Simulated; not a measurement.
The relaxed structure here is a generated cell of GeSe: the first start was made by placing the elements on the sites of a structure type, and the end was not matched to a known phase here, so it may be hypothetical. Known forms of GeSe include space group No. 62.

One stationary structure of GeSe. Space group P6₃/mmc (No. 194), NiAs type. All values below come from PBEsol (plane waves to 420 eV, PAW, scalar-relativistic).

```cif
data_Ge2Se2
_chemical_formula_sum 'Se2 Ge2'
_space_group_name_H-M_alt 'P 1'
_space_group_IT_number 1
_cell_length_a 3.83649
_cell_length_b 3.83649
_cell_length_c 6.88564
_cell_angle_alpha 90.000
_cell_angle_beta 90.000
_cell_angle_gamma 120.000
loop_
_space_group_symop_operation_xyz
  'x, y, z'
loop_
_atom_site_label
_atom_site_type_symbol
_atom_site_fract_x
_atom_site_fract_y
_atom_site_fract_z
_atom_site_occupancy
Se1 Se 0.66667 0.33333 0.75000 1
Se2 Se 0.33333 0.66667 0.25000 1
Ge1 Ge 0.00000 0.00000 0.00000 1
Ge2 Ge 0.00000 0.00000 0.50000 1
```

| Item | Value |
|---|---|
| Volume per atom | 21.94 Å³ |
| Band gap | zero (metallic) |
| Density of states at the Fermi level | about 0.17 states/eV/atom (0.05 eV Fermi–Dirac broadening, 14×14×7 k-mesh) |
| Shortest distances | Ge–Se 2.81 Å; Ge–Ge 3.44 Å |
| k-mesh | 14×14×7 |

Band energies at high-symmetry points (eV from the Fermi level; labels of this space group; no spin-orbit coupling), from −5 eV up to 2.4 eV:

| point | energies |
|---|---|
| Γ | -3.06 -2.20 -2.20 -1.80 -1.80 -0.05 1.09 2.15 2.15 |
| M | -3.94 -2.10 -1.86 -1.10 -0.23 0.64 1.71 |
| K | -4.86 -4.86 -4.61 -4.61 0.72 |
| A | -1.99 -1.99 -1.99 -1.99 -1.51 -1.51 2.18 2.18 2.18 2.18 |
| L | -4.20 -4.20 -3.54 -3.54 -3.27 -3.27 1.77 1.77 |
| H | -2.72 -2.72 -2.68 -2.68 -0.34 -0.34 |

No spin polarisation in the result.

The run could not lose the symmetry of its start: the end is stationary, and may be a saddle point rather than a minimum.

It was reached from a disturbed copy of a F-43m (No. 216) cell (zinc blende type), against which it lies -0.26 eV/atom.
